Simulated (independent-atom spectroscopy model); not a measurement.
## X-ray fluorescence of La₅Al₄Br₄

Material: La₅Al₄Br₄, density 5.292 g/cm³ (from a DFT-relaxed cell). Calculated with the Sherman equation for a thick sample under monochromatic light: primary fluorescence only, ideal detector. Only a fixed set of main lines is modelled (Kα, Kβ; from Sc Lℓ, Lη, Lα, Lβ1-4,6,15, Lγ1-3; from Gd Mα and Mβ, which are rough), and Siegbahn partners within 80 eV are merged at their weighted mean. Lines under 1 keV or 0.3 % are left out.

Input settings:

```yaml
task: "xrf"
elements: ["La", "Al", "Br"]
counts: [5, 4, 4]
density: 5.292   # g/cm^3
photon_energy: 17.479   # keV
incidence_angle: 90   # deg
take_off_angle: 30   # deg
```

Conditions: 17.479 keV photons, incidence 90°, take-off 30° from the surface.

```csv
energy (keV),assignment,relative intensity,depth (μm)
4.649,"La Lα1,2",3.2,2.7
5.042,La Lβ1,2.2,3.3
5.062,La Lβ4,0.50,3.3
5.143,La Lβ3,0.79,3.4
5.384,"La Lβ2,15",0.73,3.8
11.908,"Br Kα1,2",100.0,8.5
13.290,"Br Kβ1,3",19.0,11
13.469,Br Kβ2,1.5,11
```

The depth is the 1/e sampling depth of each line in this geometry.

No peak is listed for Al: its lines are not excited, lie outside the range or fall under the cut.
